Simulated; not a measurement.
Input file for the program:

Input:
```yaml
crystal:
  lattice:
    - [3.3974269285, 0.0, 0.0]
    - [-1.6987134642, 2.9422580276, 0.0]
    - [0.0, 0.0, 26.0]
  periodic: [true, true, false]
  atoms:
    - { symbol: Bi, position: [0.0, 0.0, 0.5] }
kpoints:
  mp_grid: { grid: [24, 24, 1] }
hamiltonian:
  xc: r2scan
  dispersion: d4
  pseudopotentials: { kind: paw }
scf:
  occupations: { method: gaussian, width: 0.1 }
relax:
  f_tol: 0.005
  max_steps: 150
output:
  eigenvalues: true
  stress: true
  write_potential: true
  volumetric_format: []
```

Output (shortened):

```
WARN output.stress: scf.convergence.dr2_threshold = 1e-7 eV (the SCF's general default) is looser than the 1e-10 eV advised for a printed stress (1e-10 eV for …
Pseudopotential: Bi, paw, valence charge 15
Functional definition: r2SCAN
Crystal: 1 atoms, lattice volume = 259.899 Å³
Basis set: ecut = 500 eV, 6623 PW (Γ), exchange–correlation on 100×100×768 points (64 copies of the dense FFT grid, shifted against one another)
Bands: 12, of which v1, the nominal top of the filled ones, is band 8 counted from 1 (7 counted from 0)
Symmetry: 24 space group operations
Space group: P6/mmm (ITA 191), of the structure as read, at distance tolerance 6.4e-5 Å
k-points: 61 of 576
SCF iter   1: F=—  HF=-12410.344097 eV  |F-HF|=—  |Δ(HF+E_count)|=         —  Δρ=1.75e-3  dr2=1.43e-2  dr2_τ=3.78e-4  ethr=1.77e-3  ⟨swp⟩=11.3  Hψ=7059  notcnv=0
preconditioner: auto → LDOS
SCF iter   2: F=—  HF=-12410.346265 eV  |F-HF|=—  |Δ(HF+E_count)|=   2.17e-3  Δρ=6.44e-4  dr2=1.21e-3  dr2_τ=3.61e-5  ethr=9.57e-5  ⟨swp⟩=4.4  Hψ=2273  notcnv=0  defer=17
SCF iter   3: F=—  HF=-12410.347083 eV  |F-HF|=—  |Δ(HF+E_count)|=   8.18e-4  Δρ=3.16e-4  dr2=2.78e-4  dr2_τ=2.16e-6  ethr=8.04e-6  ⟨swp⟩=3.3  Hψ=1781  notcnv=0  defer=17
SCF iter   4: F=—  HF=-12410.347119 eV  |F-HF|=—  |Δ(HF+E_count)|=   3.58e-5  Δρ=9.56e-5  dr2=4.06e-5  dr2_τ=3.34e-7  ethr=1.85e-6  ⟨swp⟩=2.8  Hψ=1434  notcnv=0  defer=17
SCF iter   5: F=—  HF=-12410.347150 eV  |F-HF|=—  |Δ(HF+E_count)|=   3.06e-5  Δρ=1.71e-5  dr2=9.21e-7  dr2_τ=1.83e-8  ethr=2.71e-7  ⟨swp⟩=3.5  Hψ=1381  notcnv=0  defer=17
SCF iter   6: F=-12410.347151 eV  HF=-12410.347151 eV  |F-HF|=6.22e-8  |Δ(HF+E_count)|=   1.69e-6  Δρ=3.23e-6  dr2=6.36e-8  dr2_τ=7.50e-10  ethr=6.67e-10  ⟨swp⟩=25.0  Hψ=9759  notcnv=0
SCF 1 converged in 6 iterations: F = -12410.347151 eV  dr2 = 6.36e-8
relax step   1: F+E_penalty+E_count = -12410.34715136 eV  Δ(F+E_penalty+E_count) = +0.000e0 eV  max|allowed force component| = 0.000e0 eV/Å  Δτ_max = 0.0000 Å  (6 SCF iters, accepted)
Crystal: 1 atoms, lattice volume = 259.899 Å³
iter 1 solved again at ethr=4.26e-10 eV; its pass at ethr=3.10e-3 eV (dr2=6.38e-8 eV) is discarded
SCF iter   1: F=—  HF=-12410.347151 eV  |F-HF|=—  |Δ(HF+E_count)|=         —  Δρ=3.23e-6  dr2=6.36e-8  dr2_τ=7.50e-10  ethr=4.26e-10  ⟨swp⟩=1.6  Hψ=5090  notcnv=0
preconditioner: auto → LDOS
SCF iter   2: F=-12410.347151 eV  HF=-12410.347151 eV  |F-HF|=1.34e-8  |Δ(HF+E_count)|=   6.61e-8  Δρ=1.60e-6  dr2=1.09e-8  dr2_τ=1.04e-10  ethr=4.24e-10  ⟨swp⟩=17.1  Hψ=7342  notcnv=0
SCF 2 converged in 2 iterations: F = -12410.347151 eV  dr2 = 1.09e-8
WARN: The output density's exchange-correlation potential varies sharply where the density is thin …
SCF converged after 2 iterations
Free energy (F): -12410.347151 eV
Harris-Foulkes:  -12410.347151 eV  (|F-HF|=1.34e-8)
Internal energy: -12410.341517 eV  (E = F + TS)
E sigma→0 (E₀):  -12410.344334 eV
Entropy (-TS):   -0.005634 eV (-5.634 meV/atom)
Fermi energy:    -4.590160 eV
--- Per-component energies (eV) ---
  E_band       = -332.531957
  E_kinetic    = 299.254327
  E_local      = -13352.858716  (includes V_loc(G=0)·N_el)
  E_nonlocal   = 561.090335
  E_hartree    = 6299.735288
  E_xc         = -139.156387
  E_vxc        = -154.663528  (∫ρ·V_xc dr)
  E_paw        = -10688.790852  (= ΣΔE_a)
  E_vpaw       = -296.019693  (= ΣTr[D̂ρ^β])
  E_aug_tail   = -0.000265  (compensation charges beyond the density's cutoff)
  E_vtau       = 11.188535  (kinetic-family band-sum trace: ∫τ·v_τ [+ j·A + Jᵃ·Aᵃ] dr)
  E_ewald      = 4609.565143
  E_disp       = -0.055937  (pairwise vdW)
  E_core_change = 0.875547  (= ΣΔE_core)
  E_smearing   = -0.005634  (= −TS)
  E_closure    = 0.000000  (closes the sum)
  Σ components = -12410.347151   (vs F -12410.347151, Δ=0.00e0)
  [band-id]    e_kinetic+e_local+e_nonlocal+2·e_hartree+e_vxc+e_vpaw+e_augmentation_tail+e_vtau = -332.538429   (vs E_band -332.531957, Δ=-6.47e-3)
--- Forces (eV/Å), atoms counted from 1 ---
  atom   1  Bi     0.00000000     0.00000000     0.00000000
  max |Σ_I F_I| component: 0.0 eV/Å
--- 2D stress c σ (N/m, compression-positive) ---
       -2.183398       0.000000       0.000000
        0.000000      -2.183398       0.000000
        0.000000       0.000000       0.000000
  P = ½ c Tr σ = -2.1834 N/m
--- Band table (eV; the first three rows and the last of 61) ---
  k-point 0: bands = ["-28.2951", "-28.2951", "-28.2783", "-28.1415", "-28.1415", "-17.4401", "-7.1548", "-1.0687 (-1.0688°)", "-0.0343 (-0.0715°)", "0.4627", "0.8501", "1.3976"]
  k-point 1: bands = ["-28.2957", "-28.2917", "-28.2760", "-28.1432", "-28.1419", "-17.4101", "-7.1221", "-1.0410 (-1.0411°)", "-0.0042 (-0.0413°)", "0.4911", "0.8802", "1.0303"]
  k-point 2: bands = ["-28.2981", "-28.2819", "-28.2687", "-28.1479", "-28.1431", "-17.3203", "-7.0246", "-0.9647 (-0.9648°)", "0.0860 (0.0489°)", "0.1405", "0.5903", "0.9702"]
  k-point 60: bands = ["-28.2071", "-28.2071", "-28.1992", "-28.1992", "-28.1422", "-14.0930", "-7.0823", "-7.0823", "-3.5122", "2.0105", "2.0105", "4.6095"]
  ° read free of the cell's end (the report's vacuum.weakly_bound_levels)
--- Relaxed structure (1 steps of the walk, 1 accepted, 0 SCFs on fresh bases) ---
  F+E_penalty+E_count = -12410.34715136 eV   max|allowed force component| = 0.000e0 eV/Å
  cell:  # Å, volume = 259.8988 Å³
    - [3.3974269285101975, -2.886749336777071e-11, 0.0]
    - [-1.6987134642300987, 2.942258027605602, 0.0]
    - [0.0, 0.0, 26.0]
  atoms:
    - { symbol: Bi, position: [0.0, 0.0, 0.5] }
```

Cost: around 70 core-seconds (rough) on shared cores.

This run is a variant of the relaxed cell: strain +4 % along x, +4 % along y, atoms relaxed.

The layer was typed in or built on a layer type; whether it exists free-standing was not checked. It is flat by the symmetry kept. The strained cell keeps its size and symmetry. The run is without spin polarisation and without spin–orbit coupling, which in bismuth splits the 6p bands strongly, so the band energies near the Fermi level are those of a scalar-relativistic model.

Potentials: the later of the program's two PAW sets.

The program is a plane-wave DFT code.
